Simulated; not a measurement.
Consider the following.

FeBiO$_{3}$:
```xyz
10
Lattice="0.0000 3.8945 3.8945 3.8945 0.0000 3.8945 3.8945 3.8945 0.0000" Properties=species:S:1:pos:R:3 pbc="T T T"
Bi     5.8418     5.8418     5.8418
Fe     0.0000     0.0000     0.0000
O      5.8418     3.8945     3.8945
O      3.8945     3.8945     1.9473
O      3.8945     1.9473     3.8945
Bi     1.9473     1.9473     1.9473
Fe     3.8945     3.8945     3.8945
O      1.9473     3.8945     3.8945
O      3.8945     3.8945     5.8418
O      3.8945     5.8418     3.8945
```
Starting moments (μB, in the order of the atoms Bi Fe O O O Bi Fe O O O): 0.0 3.9 0.0 0.0 0.0 0.0 -3.9 0.0 0.0 0.0.

This is the r²SCAN-relaxed structure.

Problem. All from r²SCAN (plane waves, PAW), unless another level is named. Give the smallest direct gap on the standard path.

Solution. 0.78 eV.

Problem. Next, the band gap?

Solution. 0.26 eV (indirect).

Problem. And the weight of the conduction-edge state by species (Voronoi cells)?

Solution. Bi 56 %, O 41 %, Fe 3 %.

Problem. Predict the conduction-band minimum.

Solution. at X (3 equivalent valleys).

Space group Pm-3m (cubic perovskite). A made-up cell: these elements were put on the sites of a structure type; neither database checked (COD, Materials Project) lists it. It is not the phase usual at ambient conditions (space group No. 161). The cell was relaxed with r²SCAN under the symmetry of its start, as lowered by the spin order; whether a distortion lowers the energy is not shown. Magnetic state: antiferromagnetic, chosen from 4 collinear starts compared on coarse meshes (ties went to the first, and starts can fall back to one state), not a proven ground state. Other orbital occupations within this spin state were not tried. No Hubbard U is applied. Point labels and valley counts follow the cell and symmetry of the run, lower than the named group. Scalar-relativistic: spin–orbit coupling is off unless named, which matters more the heavier the elements.

Potentials: the later of the program's two PAW sets.
